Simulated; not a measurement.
A starting guess for Bi2Te3:

```yaml
crystal:
  lattice:
    - [2.19750, 1.26873, 10.14667]
    - [-2.19750, 1.26873, 10.14667]
    - [0.00000, -2.53745, 10.14667]
  atoms:
    - { symbol: Bi, position: [0.40046, 0.40046, 0.40046] }
    - { symbol: Bi, position: [0.59954, 0.59954, 0.59954] }
    - { symbol: Te, position: [0.00000, 0.00000, 0.00000] }
    - { symbol: Te, position: [0.79030, 0.79030, 0.79030] }
    - { symbol: Te, position: [0.20970, 0.20970, 0.20970] }
```

**Question.** What pressure and largest force component does DFT-PBE+D3(BJ) with PAW potentials find here?

**Answer.** -0.3 GPa and 0.13 eV/Å.

**Question.** Cell and atoms are relaxed under the start's symmetry. What changes?

**Answer.** The volume shrinks by 0.8 % and the energy changes by -1 meV/atom; space group R-3m. Structure at the end of this first relaxation, on a coarse k-mesh:
```yaml
crystal:
  lattice:
    - [2.19194, 1.26552, 10.11516]
    - [-2.19194, 1.26552, 10.11516]
    - [0.00000, -2.53103, 10.11516]
  atoms:
    - { symbol: Bi, position: [0.40004, 0.40004, 0.40004] }
    - { symbol: Bi, position: [0.59996, 0.59996, 0.59996] }
    - { symbol: Te, position: [0.00000, 0.00000, 0.00000] }
    - { symbol: Te, position: [0.79055, 0.79055, 0.79055] }
    - { symbol: Te, position: [0.20945, 0.20945, 0.20945] }
```

Symmetry was held in the PBE+D3(BJ) relaxation; of distortions, only those at the zone centre were tested. Spin–orbit coupling is left out wherever it is not named.

Potentials: the later of the program's two PAW sets.
